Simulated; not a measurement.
CdSiN2 in space group R-3m (No. 166; Cd on 3a, Si on 3b, N on 6c) under volume change, plane-wave PAW r²SCAN, shape and atoms relaxed at each volume.

| V (Å³/atom) | E − E(relaxed) (meV/atom) | P (GPa) | gap on the k-mesh (eV) |
|---|---|---|---|
| 9.052 | 67.5 | 26.37 | 2.45 |
| 9.351 | 28.2 | 16.06 | 2.16 |
| 9.649 | 6.7 | 7.35 | 1.87 |
| 9.948 | 0.0 | 0.01 | 1.60 |
| 10.246 | 5.9 | -6.17 | 1.34 |
| 10.545 | 22.4 | -11.35 | 1.08 |
| 10.843 | 47.7 | -15.67 | 0.83 |

Q: What does a third-order Birch–Murnaghan fit give for V₀, B₀ and B′?

A: V₀ = 9.95 Å³/atom, B₀ = 223 GPa, B′ = 4.7.

Q: How does the gap respond to pressure near equilibrium?

A: dE_g/d ln V ≈ -9.0 eV, so dE_g/dP = −(dE_g/d ln V)/B₀ ≈ 40 meV/GPa (for the gap sampled on this mesh).

The start of the workflow was typed in or built on a structure type; neither database checked (COD, Materials Project) lists it. Its standing as an ambient phase is unchecked. The cell was relaxed with r²SCAN under the symmetry of its start; whether a distortion lowers the energy is not shown. Spin–orbit coupling is left out wherever it is not named.

Potentials: the later of the program's two PAW sets.
